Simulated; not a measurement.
Task: Mo₂N (anti-anatase, space group No. 141) is relaxed with r²SCAN (plane waves, PAW). What lattice parameters of the conventional cell result?

Result: a = 4.254 Å, c = 7.929 Å.

Task: Give the free coordinates with the occupied sites.

Result: In one choice of origin and axes:

| atom | site | symmetry | x | y | z |
|---|---|---|---|---|---|
| Mo | 8e | 2mm. | 0.0000 | 0.0000 | 0.2365 |
| N | 4b | -4m2 | 0.0000 | 0.0000 | 0.5000 |

Task: Is it a metal or does it have a gap at this level?

Result: No gap at this level.

Space group I4_1/amd (anti-anatase). The first step of the workflow began from a Materials Project structure, measured or hypothetical; the Crystallography Open Database files this formula in space group No. 141, but the cells were not matched. Its standing as an ambient phase is unchecked. The cell was relaxed with r²SCAN under the symmetry of its start; whether a distortion lowers the energy is not shown. The run is not spin-polarised. Scalar-relativistic: spin–orbit coupling is off unless named, which matters more the heavier the elements.

Potentials: the earlier of the program's two PAW sets.
